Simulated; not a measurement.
ZnSe (zinc blende, space group No. 216) at seven volumes, PBE (plane waves, PAW), scaled uniformly. One row is withheld.

```
V (Å³/atom)  P (GPa)  gap on the k-mesh (eV)
-----------  -------  ----------------------
21.434          6.61                    1.53
22.141          4.03                    1.40
22.847          1.84                    1.27
23.554         -0.01                    1.15
24.260             ?                       ?
24.967         -2.90                    0.93
25.674         -4.02                    0.83
```

Fit the shown pressures and predict the withheld one.

P = (3/2)B₀(x^(7/2) − x^(5/2))[1 + (3/4)(B′ − 4)(x − 1)] with x = (V₀/V)^(2/3). Least squares on the six rows gives V₀ = 23.551 Å³/atom, B₀ = 56.7 GPa, B′ = 4.54. At V = 24.260, x = 0.9804 and P = -1.57 GPa. The run itself gave -1.57 GPa.

Do the same for the gap.

A parabola in y = ln(V/V₀) gives E_g = 1.15 + (-3.9)y + (2)y² eV; at y = 0.0297 that is 1.04 eV. The run gave 1.04 eV.

Space group F-43m (zinc blende). The PBE relaxation kept the symmetry of its start. Spin–orbit coupling is left out wherever it is not named.

Potentials: the later of the program's two PAW sets.
